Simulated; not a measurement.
A starting guess for Si:

```
CELL_PARAMETERS angstrom
      5.79480     0.00000     0.00000
      0.00000     5.79480     0.00000
      0.00000     0.00000     6.91080
ATOMIC_POSITIONS crystal
  Si 0.08560 0.08560 0.00000
  Si 0.41440 0.58560 0.75000
  Si 0.91440 0.91440 0.50000
  Si 0.58560 0.41440 0.25000
  Si 0.16944 0.37210 0.24544
  Si 0.12790 0.66944 0.99544
  Si 0.83056 0.62790 0.74544
  Si 0.87210 0.33056 0.49544
  Si 0.66944 0.12790 0.00456
  Si 0.62790 0.83056 0.25456
  Si 0.33056 0.87210 0.50456
  Si 0.37210 0.16944 0.75456
```

Q: What pressure and largest force component does plane-wave PAW r²SCAN find here?

A: -5.8 GPa and 0.37 eV/Å.

Q: Cell and atoms are relaxed under the start's symmetry. What changes?

A: The volume shrinks by 5.0 % and the energy changes by -28 meV/atom; space group P4_32_12. Structure at the end of this first relaxation, on a coarse k-mesh:
```
CELL_PARAMETERS angstrom
      5.66913     0.00000     0.00000
      0.00000     5.66913     0.00000
      0.00000     0.00000     6.85729
ATOMIC_POSITIONS crystal
  Si 0.07941 0.07941 0.00000
  Si 0.42059 0.57941 0.75000
  Si 0.92059 0.92059 0.50000
  Si 0.57941 0.42059 0.25000
  Si 0.16445 0.37321 0.23571
  Si 0.12679 0.66445 0.98571
  Si 0.83555 0.62679 0.73571
  Si 0.87321 0.33555 0.48571
  Si 0.66445 0.12679 0.01429
  Si 0.62679 0.83555 0.26429
  Si 0.33555 0.87321 0.51429
  Si 0.37321 0.16445 0.76429
```

The start of the workflow was typed in or built on a structure type; neither database checked (COD, Materials Project) lists it. It is not the phase usual at ambient conditions (space group No. 227). The r²SCAN relaxation kept the symmetry of its start; its stability against distortions is not shown here.

Potentials: the earlier of the program's two PAW sets. The files were generated under PBE; for other functionals the program regenerates the frozen cores, and for LDA and PBEsol the local potential too.
